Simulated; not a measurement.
A starting guess for ZrTiB4:

```
CELL_PARAMETERS angstrom
      3.09250     0.00000     0.00000
      0.00000     3.29980     0.00000
      0.00000     0.00000     5.35637
ATOMIC_POSITIONS crystal
  Ti 0.00000 0.00000 0.00000
  B  0.50000 0.50000 0.16667
  B  0.00000 0.50000 0.33333
  Zr 0.50000 0.00000 0.50000
  B  0.00000 0.50000 0.66667
  B  0.50000 0.50000 0.83333
```

Task: What pressure and largest force component does DFT-r²SCAN with PAW potentials find here?

Result: 9.9 GPa and 0.94 eV/Å.

Task: Cell and atoms are relaxed under the start's symmetry. What changes?

Result: The volume grows by 3.8 % and the energy changes by -27 meV/atom; space group Pmmm. Structure at the end of this first relaxation, on a coarse k-mesh:
```
CELL_PARAMETERS angstrom
      3.10206     0.00000     0.00000
      0.00000     3.40605     0.00000
      0.00000     0.00000     5.37105
ATOMIC_POSITIONS crystal
  Ti 0.00000 0.00000 0.00000
  B  0.50000 0.50000 0.16121
  B  0.00000 0.50000 0.32578
  Zr 0.50000 0.00000 0.50000
  B  0.00000 0.50000 0.67422
  B  0.50000 0.50000 0.83879
```

The start of the workflow was typed in or built on a structure type; neither database checked (COD, Materials Project) lists it. Its standing as an ambient phase is unchecked. The cell was relaxed with r²SCAN under the symmetry of its start; its stability against distortions is not shown here. No spin polarisation was allowed.

Potentials: the earlier of the program's two PAW sets. The files were generated under PBE; for other functionals the program regenerates the frozen cores, and for LDA and PBEsol the local potential too.
